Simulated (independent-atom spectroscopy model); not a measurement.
Calculated: specular X-ray reflectivity by Parratt recursion with Névot-Croce roughness and Henke factors; no beam divergence or background; θ is the grazing angle of incidence, not 2θ. Photon energy 8047.8 eV (λ = 1.5406 Å).

Q: A film of Pt lies on Si (density 2.33 g/cm³, roughness 0.18 nm). What thickness, density and surface roughness give this curve?

```csv
θ (°),log₁₀ R
0.09,-0.01
0.13,-0.02
0.17,-0.03
0.21,-0.03
0.25,-0.04
0.29,-0.05
0.33,-0.06
0.37,-0.07
0.41,-0.08
0.45,-0.10
0.49,-0.13
0.53,-0.18
0.57,-0.31
0.61,-0.61
0.65,-0.83
0.69,-1.16
0.73,-1.06
0.77,-1.54
0.81,-1.54
0.85,-1.38
0.89,-1.83
0.93,-2.07
0.97,-1.66
1.01,-1.83
1.05,-2.57
1.09,-2.14
1.13,-1.92
1.17,-2.25
1.21,-2.98
1.25,-2.32
1.29,-2.17
1.33,-2.55
1.37,-3.27
1.41,-2.53
1.45,-2.38
1.49,-2.75
1.53,-3.56
1.57,-2.77
1.61,-2.57
1.65,-2.88
1.69,-3.80
1.73,-3.03
1.77,-2.75
1.81,-2.97
1.85,-3.88
1.89,-3.33
1.93,-2.93
1.97,-3.06
2.01,-3.80
2.05,-3.69
2.09,-3.13
2.13,-3.14
2.17,-3.69
2.21,-4.14
2.25,-3.36
2.29,-3.24
2.33,-3.62
2.37,-4.58
2.41,-3.63
2.45,-3.37
```

A: The curve was made with thickness 25 nm, density 21.1 g/cm³ and roughness 0.15 nm. In a fit the fringe spacing fixes the thickness, the fringe contrast, and the critical angle where the film's is the higher one, the density, and the decay at high angle the roughness. Three successive clear minima on this grid, from 2.01° to 2.37°, give λ/(2Δsin θ) ≈ 25 nm without a refraction correction.
